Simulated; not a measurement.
One stationary structure of CdTe. Space group P4/mmm (No. 123). All values below come from r2SCAN (plane waves to 500 eV, PAW, scalar-relativistic).

```xyz
2
Lattice="3.6914 0.0000 0.0000 0.0000 3.6914 0.0000 0.0000 0.0000 3.9363" Properties=species:S:1:pos:R:3 pbc="T T T"
Cd     1.8457     1.8457     1.9682
Te     0.0000     0.0000     0.0000
```

* **Volume per atom**: 26.82 Å³
* **Density**: 7.43 g/cm³
* **Band gap**: zero (metallic)
* **Density of states at the Fermi level**: about 0.68 states/eV/atom (0.05 eV Fermi–Dirac broadening, 13×13×12 k-mesh)
* **Shortest distances**: Cd–Te 3.27 Å
* **k-mesh**: 13×13×12

No spin polarisation in the result.

The run could not lose the symmetry of its start.

All atoms sit on sites fixed by symmetry, so only the cell could relax.

The first start was generated by placing the elements on the sites of a structure type. Materials Project lists a structure of CdTe in the same space group, P4/mmm (No. 123); the sites were not compared with it, nor with measured phases. Known forms of CdTe include space group No. 216.
